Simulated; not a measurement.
hypothetical ZrPbO$_{3}$ (space group R3c)

```
CELL_PARAMETERS angstrom
      2.95598     1.70664     4.89911
     -2.95598     1.70664     4.89911
      0.00000    -3.41328     4.89911
ATOMIC_POSITIONS crystal
  Pb 0.71224 0.71224 0.71224
  Pb 0.21224 0.21224 0.21224
  Zr 0.98511 0.98511 0.98511
  Zr 0.48511 0.48511 0.48511
  O  0.78532 0.26469 0.70234
  O  0.26469 0.70234 0.78532
  O  0.70234 0.78532 0.26469
  O  0.28532 0.20234 0.76469
  O  0.20234 0.76469 0.28532
  O  0.76469 0.28532 0.20234
```

Method: PBE (plane waves to 420 eV, PAW, scalar-relativistic). DFPT wavenumbers on a 6×6×6 k mesh, in cm⁻¹; i marks imaginary ones, q is in fractions of the reciprocal vectors of the cell shown, and the three acoustic modes at Γ are left out. The non-analytic (LO-TO) term is not included, so polar modes at Γ have their transverse values. Spin-orbit coupling is left out, though Pb is heavy. ZrPbO3 is run without spin polarisation. ZrPbO3 was placed on the given prototype; in this space group it isn't among the measured cells at hand, so it is a hypothetical phase, unless it forms under other conditions; the measured ambient cells at hand have space group No. 55. ZrPbO3 was relaxed with its symmetry unable to fall.

Task: Is the structure dynamically stable at Γ?

Result: No imaginary mode at these points (lowest 52 cm⁻¹ at Γ); other wave vectors were not tested.

Task: Predict the phonon wavenumbers at Γ.

Result: 
```
q                                                                                                                 wavenumbers (cm⁻¹)
-  ---------------------------------------------------------------------------------------------------------------------------------
Γ  52 (×2), 73 (×2), 82, 89, 146 (×2), 148, 199 (×2), 206, 234, 252 (×2), 260 (×2), 271, 320 (×2), 357, 464 (×2), 503, 512 (×2), 750
```
